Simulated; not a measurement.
C$_{9}$H$_{8}$CdF$_{6}$N$_{4}$O$_{2}$Si:
Space group P4/mmm (No. 123); a = b = 7.4401 Å, c = 7.9460 Å, α = β = γ = 90.00°

```tsv
atom	site	symmetry	x	y	z
Cd	1a	4/mmm	0.0000	0.0000	0.0000
Si	1b	4/mmm	0.0000	0.0000	0.5000
F	2g	4mm	0.0000	0.0000	0.2803
F	4k	m.2m	0.1615	0.1615	0.5000
N	4l	m2m.	0.0000	0.3146	0.0000
C	8s	.m.	0.0000	0.4064	0.1455
H	8s	.m.	0.0000	0.3298	0.2626
C	1d	4/mmm	0.5000	0.5000	0.5000
O	2h	4mm	0.5000	0.5000	0.3527
```

This is the PBE+D3(BJ)-relaxed structure.

Question: All from PBE+D3(BJ) in a plane-wave PAW code, unless another level is named. Predict the Bader charges.

Answer: Cd +1.31, Si +3.34, F -0.86 to -0.84, N -1.19, C +0.49 to +2.24, H +0.17, O -1.12 e.

A made-up cell: these elements were put on the sites of a structure type; neither database checked (COD, Materials Project) lists it. Its standing as an ambient phase is unchecked. Symmetry was held in the PBE+D3(BJ) relaxation; its stability against distortions is not shown here.

Potentials: the later of the program's two PAW sets.
